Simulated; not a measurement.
SiGe:
```
SiGe
1.0
    1.96046     1.13187     6.39176
   -1.96046     1.13187     6.39176
    0.00000    -2.26375     6.39176
Si Ge
2 2
Direct
  0.93885   0.93885   0.93885
  0.06115   0.06115   0.06115
  0.43593   0.43593   0.43593
  0.56407   0.56407   0.56407
```

Relaxed with PBEsol. Special points in fractions of this cell's reciprocal vectors: Γ (0.000, 0.000, 0.000); T (0.500, 0.500, 0.500); H2 (0.812, 0.188, 0.500); H0 (0.500, -0.188, 0.188); L (0.500, 0.000, 0.000); S0 (0.344, -0.344, 0.000); S2 (0.656, 0.000, 0.344); F (0.500, 0.000, 0.500).

Question: List the band energies nearest the valence-band maximum at these points for PBEsol with spin–orbit coupling in a plane-wave PAW code.

Answer: In eV from the valence-band maximum; about four levels below and three above (degenerate sets whole), none deeper than 8.9 eV; points with the same levels are listed once.

```
k                     below                above
--  -----------------------  -------------------
Γ     -0.03 -0.03 0.00 0.00  0.82 0.82 1.58 1.58
T   -0.85 -0.85 -0.82 -0.82  1.23 1.23 1.29 1.29
H2  -2.58 -2.58 -2.41 -2.41  1.40 1.40 2.01 2.01
L   -2.42 -2.42 -2.34 -2.34  1.33 1.33 1.40 1.40
S0  -2.76 -2.76 -2.35 -2.35  1.25 1.25 3.18 3.18
F   -1.42 -1.42 -1.30 -1.30  0.27 0.27 0.61 0.61
```

Space group R-3m. The start of the workflow was typed in or built on a structure type; neither database checked (COD, Materials Project) lists it. Whether it is the stable phase at ambient conditions was not checked. Symmetry was held in the PBEsol relaxation; of distortions, only those at the zone centre were tested.

Potentials: the earlier of the program's two PAW sets. The files were generated under PBE; for other functionals the program regenerates the frozen cores, and for LDA and PBEsol the local potential too.
